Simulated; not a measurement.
Input file for the program:

Input:
```yaml
crystal:
  lattice:
    - [4.0665385632, 0.0, 0.0]
    - [0.0, 4.0665385632, 0.0]
    - [0.0, 0.0, 4.0665385632]
  atoms:
    - { symbol: Sn, position: [0.0, 0.0, 0.0] }
    - { symbol: Ru, position: [0.0, 0.5, 0.5] }
    - { symbol: Ru, position: [0.5, 0.0, 0.5] }
    - { symbol: Ru, position: [0.5, 0.5, 0.0] }
    - { symbol: C, position: [0.5, 0.5, 0.5] }
kpoints:
  mp_grid: { grid: [10, 10, 10] }
hamiltonian:
  xc: r2scan
  pseudopotentials: { kind: paw }
scf:
  occupations: { method: gaussian, width: 0.05 }
relax:
  f_tol: 0.002
  max_steps: 60
  cell: { stress_tol: 0.015 }
output: { eigenvalues: true }
```

Output (shortened):

```
Pseudopotential: Sn, paw, valence charge 14
Pseudopotential: Ru, paw, valence charge 16
Pseudopotential: C, paw, valence charge 4
Functional definition: r2SCAN
Crystal: 5 atoms, lattice volume = 67.247 Å³
Basis set: ecut = 500 eV, 1743 PW (Γ), exchange–correlation on 120×120×120 points (64 copies of the dense FFT grid, shifted against one another)
Bands: 40, of which v1, the nominal top of the filled ones, is band 33 counted from 1 (32 counted from 0)
Symmetry: 48 space group operations
Space group: Pm-3m (ITA 221), of the structure as read, at distance tolerance 4.1e-5 Å
k-points: 56 of 1000
SCF iter   1: F=—  HF=-23962.111157 eV  |F-HF|=—  |Δ(HF+E_count)|=         —  Δρ=1.09e-2  dr2=4.20e-2  dr2_τ=1.32e-1  ethr=1.77e-3  ⟨swp⟩=6.0  Hψ=8521  notcnv=0
preconditioner: auto → Kerker (q_TF=auto, 2.720 Å⁻¹)
SCF iter   2: F=—  HF=-23962.156062 eV  |F-HF|=—  |Δ(HF+E_count)|=   4.49e-2  Δρ=5.99e-3  dr2=1.23e-2  dr2_τ=9.20e-4  ethr=6.37e-5  ⟨swp⟩=2.0  Hψ=3870  notcnv=0  defer=106
SCF iter   3: F=—  HF=-23962.156748 eV  |F-HF|=—  |Δ(HF+E_count)|=   6.85e-4  Δρ=1.15e-3  dr2=1.03e-3  dr2_τ=1.65e-4  ethr=1.86e-5  ⟨swp⟩=2.4  Hψ=3616  notcnv=0  defer=106
SCF iter   4: F=—  HF=-23962.156788 eV  |F-HF|=—  |Δ(HF+E_count)|=   4.01e-5  Δρ=3.30e-4  dr2=1.04e-4  dr2_τ=4.52e-6  ethr=1.57e-6  ⟨swp⟩=2.0  Hψ=3188  notcnv=0  defer=106
SCF iter   5: F=—  HF=-23962.156799 eV  |F-HF|=—  |Δ(HF+E_count)|=   1.15e-5  Δρ=1.02e-4  dr2=8.89e-6  dr2_τ=3.12e-7  ethr=1.58e-7  ⟨swp⟩=2.2  Hψ=3357  notcnv=0  defer=106
SCF iter   6: F=—  HF=-23962.156802 eV  |F-HF|=—  |Δ(HF+E_count)|=   2.21e-6  Δρ=2.95e-5  dr2=5.86e-7  dr2_τ=4.07e-8  ethr=1.35e-8  ⟨swp⟩=2.0  Hψ=3614  notcnv=0  defer=106
SCF iter   7: F=—  HF=-23962.156802 eV  |F-HF|=—  |Δ(HF+E_count)|=   3.03e-7  Δρ=1.39e-5  dr2=1.17e-7  dr2_τ=4.18e-9  ethr=1.52e-10  ⟨swp⟩=9.2  Hψ=9952  notcnv=0
SCF iter   8: F=-23962.156802 eV  HF=-23962.156802 eV  |F-HF|=5.11e-9  |Δ(HF+E_count)|=   1.39e-7  Δρ=3.39e-6  dr2=5.57e-9  dr2_τ=2.88e-10  ethr=1.52e-10  ⟨swp⟩=5.3  Hψ=7716  notcnv=0
SCF 1 converged in 8 iterations: F = -23962.156802 eV  dr2 = 5.57e-9
relax step   1: F+E_penalty+E_count = -23962.15680202 eV  Δ(F+E_penalty+E_count) = +0.000e0 eV  max|allowed force component| = 0.0 eV/Å  Δτ_max = 0.0000 Å  P = -0.053 GPa  Ω = 67.247 Å³  (8 SCF iters, dr2 threshold 1.00e-7 eV, accepted)
Crystal: 5 atoms, lattice volume = 67.227 Å³
iter 1 solved again at ethr=4.43e-9 eV; its pass at ethr=3.10e-3 eV (dr2=2.93e-6 eV) is discarded
SCF iter   1: F=—  HF=-23962.156807 eV  |F-HF|=—  |Δ(HF+E_count)|=         —  Δρ=5.14e-5  dr2=2.19e-6  dr2_τ=7.19e-6  ethr=4.43e-9  ⟨swp⟩=2.0  Hψ=9330  notcnv=0
preconditioner: auto → Kerker (q_TF=auto, 2.720 Å⁻¹)
SCF iter   2: F=—  HF=-23962.156816 eV  |F-HF|=—  |Δ(HF+E_count)|=   9.34e-6  Δρ=1.90e-5  dr2=2.50e-7  dr2_τ=6.38e-8  ethr=3.32e-9  ⟨swp⟩=2.0  Hψ=3959  notcnv=0
SCF iter   3: F=—  HF=-23962.156816 eV  |F-HF|=—  |Δ(HF+E_count)|=   6.17e-9  Δρ=8.27e-6  dr2=3.71e-8  dr2_τ=4.39e-9  ethr=3.79e-10  ⟨swp⟩=2.0  Hψ=2578  notcnv=0
SCF iter   4: F=-23962.156816 eV  HF=-23962.156816 eV  |F-HF|=2.84e-10  |Δ(HF+E_count)|=   7.32e-9  Δρ=2.89e-6  dr2=4.36e-9  dr2_τ=2.50e-10  ethr=1.08e-11  ⟨swp⟩=4.9  Hψ=7406  notcnv=0
SCF 2 converged in 4 iterations: F = -23962.156816 eV  dr2 = 4.36e-9
relax step   2: F+E_penalty+E_count = -23962.15681608 eV  Δ(F+E_penalty+E_count) = -1.406e-5 eV  max|allowed force component| = 0.0 eV/Å  Δτ_max = 0.0000 Å  P = +0.028 GPa  Ω = 67.227 Å³  energy of the carried Pulay correction = +1.243e-5 eV  (4 SCF iters, …
Crystal: 5 atoms, lattice volume = 67.234 Å³
iter 1 solved again at ethr=5.16e-10 eV; its pass at ethr=3.10e-3 eV (dr2=3.41e-7 eV) is discarded
SCF iter   1: F=—  HF=-23962.156811 eV  |F-HF|=—  |Δ(HF+E_count)|=         —  Δρ=1.75e-5  dr2=2.49e-7  dr2_τ=8.33e-7  ethr=5.16e-10  ⟨swp⟩=2.0  Hψ=9338  notcnv=0
preconditioner: auto → Kerker (q_TF=auto, 2.720 Å⁻¹)
SCF iter   2: F=—  HF=-23962.156812 eV  |F-HF|=—  |Δ(HF+E_count)|=   1.09e-6  Δρ=5.29e-6  dr2=2.15e-8  dr2_τ=7.23e-9  ethr=3.77e-10  ⟨swp⟩=2.0  Hψ=3966  notcnv=0
SCF iter   3: F=—  HF=-23962.156812 eV  |F-HF|=—  |Δ(HF+E_count)|=   1.63e-9  Δρ=2.25e-6  dr2=3.46e-9  dr2_τ=3.74e-10  ethr=2.99e-12  ⟨swp⟩=4.9  Hψ=8038  notcnv=0
SCF iter   4: F=-23962.156812 eV  HF=-23962.156812 eV  |F-HF|=2.55e-11  |Δ(HF+E_count)|=  2.18e-10  Δρ=5.40e-7  dr2=1.77e-10  dr2_τ=9.52e-12  ethr=2.99e-12  ⟨swp⟩=4.1  Hψ=7043  notcnv=0
SCF 3 converged in 4 iterations: F = -23962.156812 eV  dr2 = 1.77e-10
relax step   3: F+E_penalty+E_count = -23962.15681242 eV  Δ(F+E_penalty+E_count) = +3.663e-6 eV  max|allowed force component| = 0.0 eV/Å  Δτ_max = 0.0000 Å  P =  0.000 GPa  Ω = 67.234 Å³  energy of the carried Pulay correction = +8.141e-6 eV  (4 SCF iters, …
Crystal: 5 atoms, lattice volume = 67.234 Å³
iter 1 solved again at ethr=9.55e-8 eV; its pass at ethr=3.10e-3 eV (dr2=6.30e-5 eV) is discarded
SCF iter   1: F=—  HF=-23962.156803 eV  |F-HF|=—  |Δ(HF+E_count)|=         —  Δρ=1.05e-6  dr2=5.79e-10  dr2_τ=4.44e-10  ethr=9.55e-8  ⟨swp⟩=4.0  Hψ=14806  notcnv=0
preconditioner: auto → Kerker (q_TF=auto, 2.720 Å⁻¹)
SCF iter   2: F=—  HF=-23962.156805 eV  |F-HF|=—  |Δ(HF+E_count)|=   2.09e-6  Δρ=4.61e-7  dr2=5.31e-11  dr2_τ=3.27e-11  ethr=1.00e-12  ⟨swp⟩=3.9  Hψ=6402  notcnv=0
SCF iter   3: F=—  HF=-23962.156805 eV  |F-HF|=—  |Δ(HF+E_count)|=  7.28e-11  Δρ=2.75e-7  dr2=2.28e-11  dr2_τ=3.92e-12  ethr=1.00e-12  ⟨swp⟩=1.0  Hψ=2240  notcnv=0
SCF iter   4: F=-23962.156805 eV  HF=-23962.156805 eV  |F-HF|=7.28e-12  |Δ(HF+E_count)|=  3.64e-11  Δρ=6.68e-8  dr2=3.56e-12  dr2_τ=1.18e-12  ethr=1.00e-12  ⟨swp⟩=5.3  Hψ=10112  notcnv=0
SCF 4 converged in 4 iterations: F = -23962.156805 eV  dr2 = 3.56e-12
relax step   4: F+E_penalty+E_count = -23962.15680544 eV  Δ(F+E_penalty+E_count) = +6.981e-6 eV  max|allowed force component| = 0.0 eV/Å  Δτ_max = 0.0000 Å  P =  0.000 GPa  Ω = 67.234 Å³  stress off target by 8.75e-5 GPa  SCF on the basis re-selected at this …
basis re-selected at this cell: Δ(F+E_penalty+E_count) = +6.981e-6 eV, ΔP =  0.000 GPa vs the last step
the relaxation is at rest under the 48 symmetry operations that the run kept from its start: a minimum is not shown …
SCF converged after 4 iterations
Stability not checked: this state was not tested for a lower state beside it, because too few of the mixer's solves of this state at the end of the SCF gave a …
Free energy (F): -23962.156805 eV
Harris-Foulkes:  -23962.156805 eV  (|F-HF|=7.28e-12)
Internal energy: -23962.155354 eV  (E = F + TS)
E sigma→0 (E₀):  -23962.156080 eV
Entropy (-TS):   -0.001451 eV (-0.290 meV/atom)
Fermi energy:    20.008948 eV
--- Per-component energies (eV) ---
  E_band       = -288.844113
  E_kinetic    = 1827.254203
  E_local      = -4869.678406  (includes V_loc(G=0)·N_el)
  E_nonlocal   = 1030.273724
  E_hartree    = 1847.801530
  E_xc         = -974.263137
  E_vxc        = -970.541863  (∫ρ·V_xc dr)
  E_paw        = -14705.248640  (= ΣΔE_a)
  E_vpaw       = -1068.237577  (= ΣTr[D̂ρ^β])
  E_aug_tail   = 0.000272  (compensation charges beyond the density's cutoff)
  E_vtau       = 66.482466  (kinetic-family band-sum trace: ∫τ·v_τ [+ j·A + Jᵃ·Aᵃ] dr)
  E_ewald      = -8118.072580
  E_core_change = -0.222321  (= ΣΔE_core)
  E_smearing   = -0.001451  (= −TS)
  E_closure    = 0.000000  (closes the sum)
  Σ components = -23962.156805   (vs F -23962.156805, Δ=0.00e0)
  [band-id]    e_kinetic+e_local+e_nonlocal+2·e_hartree+e_vxc+e_vpaw+e_augmentation_tail+e_vtau = -288.844121   (vs E_band -288.844113, Δ=-7.56e-6)
--- Forces (eV/Å), atoms counted from 1 ---
  atom   1  Sn     0.00000000     0.00000000     0.00000000
  atom   2  Ru     0.00000000     0.00000000     0.00000000
  atom   3  Ru     0.00000000     0.00000000     0.00000000
  atom   4  Ru     0.00000000     0.00000000     0.00000000
  atom   5  C      0.00000000     0.00000000     0.00000000
  max |Σ_I F_I| component: 0.0 eV/Å
--- Stress (GPa, compression-positive) ---
       -0.000087       0.000000       0.000000
        0.000000      -0.000087       0.000000
        0.000000       0.000000      -0.000087
  P = ⅓ Tr σ = -0.0001 GPa (-0.001 kbar)
--- Band table (eV; the first three rows and the last of 56) ---
  k-point 0: bands = ["-54.9232", "-54.8348", "-54.8348", "-24.6055", "-24.6055", "-24.6055", "-23.9300", "-23.9300", "-23.9300", "-23.9251", "-23.9251", "-23.9251", "-2.4245", "-2.4245", "-2.4208", "-2.4208", "-2.4208", "4.9607", "9.5170", "15.2085", …
  k-point 1: bands = ["-54.9213", "-54.8367", "-54.8348", "-24.6023", "-24.6023", "-24.6000", "-23.9322", "-23.9322", "-23.9322", "-23.9306", "-23.9263", "-23.9263", "-2.4232", "-2.4210", "-2.4206", "-2.4195", "-2.4195", "5.0438", "9.6039", "15.1898", …
  k-point 2: bands = ["-54.9158", "-54.8422", "-54.8347", "-24.5940", "-24.5940", "-24.5852", "-23.9514", "-23.9402", "-23.9402", "-23.9321", "-23.9272", "-23.9272", "-2.4201", "-2.4199", "-2.4159", "-2.4159", "-2.4120", "5.2759", "9.8508", "14.8388", …
  k-point 55: bands = ["-54.8641", "-54.8641", "-54.8641", "-24.9510", "-24.3288", "-24.3288", "-24.1414", "-24.1414", "-24.1414", "-23.7941", "-23.7941", "-23.7941", "-2.4310", "-2.4310", "-2.4310", "-2.3744", "-2.3744", "8.6036", "11.0363", "11.6397", …
--- Relaxed structure (3 steps of the walk, 3 accepted, 1 SCFs on fresh bases) ---
  F+E_penalty+E_count = -23962.15680544 eV   max|allowed force component| = 0.0 eV/Å   (the final SCF, on the basis selected at the relaxed cell)
  cell:  # Å, volume = 67.2337 Å³
    - [4.066265638015135, 0.0, 0.0]
    - [0.0, 4.066265638015135, 0.0]
    - [0.0, 0.0, 4.066265638015135]
  atoms:
    - { symbol: Sn, position: [0.0, 0.0, 0.0] }
    - { symbol: Ru, position: [0.0, 0.5, 0.5] }
    - { symbol: Ru, position: [0.5, 0.0, 0.5] }
    - { symbol: Ru, position: [0.5, 0.5, 0.0] }
    - { symbol: C, position: [0.5, 0.5, 0.5] }
```

Cost: about 40 core-seconds (a rough figure) on shared cores.

The start of the workflow was typed in or built on a structure type; neither database checked (COD, Materials Project) lists it. Its standing as an ambient phase is unchecked. The r²SCAN relaxation kept the symmetry of its start; its stability against distortions is not shown here. The run is not spin-polarised. Spin–orbit coupling is left out wherever it is not named.

Potentials: the later of the program's two PAW sets.

The program is a plane-wave DFT code.
